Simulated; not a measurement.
**What settings do to one calculation: 16-atom supercell of rocksalt CaO with displaced atoms**

unnamed code (PAW, plane waves), atoms fixed. The base input:

```yaml
crystal:
  lattice:
    - [0.000000, 4.767600, 4.767600]
    - [4.767600, 0.000000, 4.767600]
    - [4.829579, 4.829579, 0.000000]
  atoms:
    - { symbol: O, position: [0.745987, 0.240259, 0.253543] }
    - { symbol: O, position: [0.254994, 0.750587, 0.738130] }
    - { symbol: O, position: [0.233015, 0.744387, 0.257767] }
    - { symbol: O, position: [0.750951, 0.254670, 0.738210] }
    - { symbol: O, position: [0.260587, 0.230574, 0.755176] }
    - { symbol: O, position: [0.715345, 0.761313, 0.272794] }
    - { symbol: O, position: [0.239187, 0.256951, 0.247555] }
    - { symbol: O, position: [0.761388, 0.763751, 0.741065] }
    - { symbol: Ca, position: [0.983985, 0.012169, 0.004902] }
    - { symbol: Ca, position: [0.496982, 0.490779, 0.507188] }
    - { symbol: Ca, position: [0.985515, 0.000375, 0.517273] }
    - { symbol: Ca, position: [0.502031, 0.504167, 0.994732] }
    - { symbol: Ca, position: [0.986592, 0.505117, 0.004782] }
    - { symbol: Ca, position: [0.484723, 0.989764, 0.508217] }
    - { symbol: Ca, position: [0.480309, 0.009828, 0.008204] }
    - { symbol: Ca, position: [0.014869, 0.492404, 0.503890] }
  symmetry: { detect: false }
kpoints:
  mp_grid: { grid: [1, 1, 1], shift: [0.25, 0.25, 0.25] }
hamiltonian:
  xc: pbesol
scf:
  occupations: { method: fermi_dirac, width: 0.01 }
output:
  forces: true
  eigenvalues: true
  stress: true
  populations: true
```

Command:

```sh
dft run in.yaml --threads 1 --pin off --max-ram 30400MiB --runs-dir r --events-out ev --progress --plain
```

It converged in 8 iterations and 3.2 s of wall time on 1 threads of an EPYC 7R13 processor, on a host shared with other runs; peak host memory 0.53 GiB; largest force component 1.21 eV/Å, pressure -0.36 GPa. The cutoff was the default, 420 eV. The base isn't a converged reference: it has few k points, and its atoms are unrelaxed. Each run below changes the keys shown and caps the iterations.

| run | changed | ending | iterations | free energy less the base (meV per atom) | rms change of forces (eV/Å) | change of pressure (GPa) | wall time (s, shared host) |
| --- | --- | --- | --- | --- | --- | --- | --- |
| 1 | dr2_threshold 0.01, xc rpbe, max_iter 70 | converged | 6 | other zero | 0.065 | 8.31 | 3.4 CPU |
| 2 | ecutwfc 550 eV, max_iter 100 | converged | 8 | -3.0 | 0.001 | 0.02 | 3.4 CPU |
| 3 | width 0.1 eV, max_iter 9, dr2_threshold 0.001 | converged | 4 | 0.0 | 0.001 | 0.00 | 2.2 CPU |
| 4 | initial_magnetization 2, max_iter 70, total_charge -1 | converged | 17 | other zero | 0.169 | -5.86 | 8.4 CPU |
| 5 | max_iter 90, k points the single k point (½, ½, ½) | converged | 9 | -90.2 | 0.136 | -1.13 | 1.8 CPU |
| 6 | occupations fixed, max_iter 70 | converged | 8 | 0.0 | 0.000 | 0.00 | 2.5 CPU |

«Other zero»: another functional, charge or dispersion term moves the zero of energy, so the difference says nothing of accuracy.

Problem. Which changes leave the result alone, and which of the same physical model moves the forces most?

Solution. The forces move by under 0.002 eV/Å in runs 2, 3, 6. Run 5 (max_iter 90, k points the single k point (½, ½, ½)) moves them most among the runs with the same functional, charge and dispersion term, by 0.136 eV/Å.
